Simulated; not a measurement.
A starting guess for TiTe2:

```xyz
3
Lattice="1.7323 1.0002 6.7073 -1.7323 1.0002 6.7073 0.0000 -2.0003 6.7073" Properties=species:S:1:pos:R:3 pbc="T T T"
Ti     0.0000     0.0000     0.0000
Te     0.0000     0.0000    15.1378
Te     0.0000     0.0000    11.6909
```

Task: What pressure and largest force component does DFT-r²SCAN+D4 with PAW potentials find here?

Result: 16.1 GPa and 1.53 eV/Å.

Task: Cell and atoms are relaxed under the start's symmetry. What changes?

Result: The volume grows by 21.4 % and the energy changes by -219 meV/atom; space group R3m. Structure at the end of this first relaxation, on a coarse k-mesh:
```xyz
3
Lattice="1.8823 1.0867 6.8961 -1.8823 1.0867 6.8961 0.0000 -2.1735 6.8961" Properties=species:S:1:pos:R:3 pbc="T T T"
Ti     0.0000     0.0000     0.0056
Te     0.0000     0.0000    15.5414
Te     0.0000     0.0000    12.0368
```

A made-up cell: these elements were put on the sites of a structure type; neither database checked (COD, Materials Project) lists it. COD files the formula under space group No. 164, so this cell is another polymorph or a model. Its standing as an ambient phase is unchecked. Symmetry was held in the r²SCAN+D4 relaxation; its stability against distortions is not shown here. The run is not spin-polarised. Spin–orbit coupling is left out wherever it is not named.

Potentials: the earlier of the program's two PAW sets. The files were generated under PBE; for other functionals the program regenerates the frozen cores, and for LDA and PBEsol the local potential too.
